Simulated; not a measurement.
### Question
CdI₂ in space group P6_3mc (No. 186; Cd on 2b, I on 2a, I on 2b) is relaxed with plane-wave PAW LDA. What lattice parameters of the conventional cell result?

### Answer
a = 4.163 Å, c = 13.314 Å.

### Question
Give the free coordinates with the occupied sites.

### Answer
In one choice of origin and axes:

```json
[
 {"atom": "Cd", "site": "2b", "symmetry": "3m.", "x": "0.6667", "y": "0.3333", "z": "0.0000"},
 {"atom": "I", "site": "2a", "symmetry": "3m.", "x": "0.0000", "y": "0.0000", "z": "0.1271"},
 {"atom": "I", "site": "2b", "symmetry": "3m.", "x": "0.6667", "y": "0.3333", "z": "0.3730"}
]
```

### Question
Is it a metal or does it have a gap at this level?

### Answer
A gap of 2.00 eV, indirect.

The first step of the workflow began from a Materials Project structure, measured or hypothetical; the Crystallography Open Database files this formula in space group No. 186, but the cells were not matched. Its standing as an ambient phase is unchecked. The cell was relaxed with LDA under the symmetry of its start; whether a distortion lowers the energy is not shown. A crystal of weakly bound layers computed without a dispersion correction: the cell and the soft elastic constants depend strongly on that. Spin–orbit coupling is left out wherever it is not named.

Potentials: the later of the program's two PAW sets.
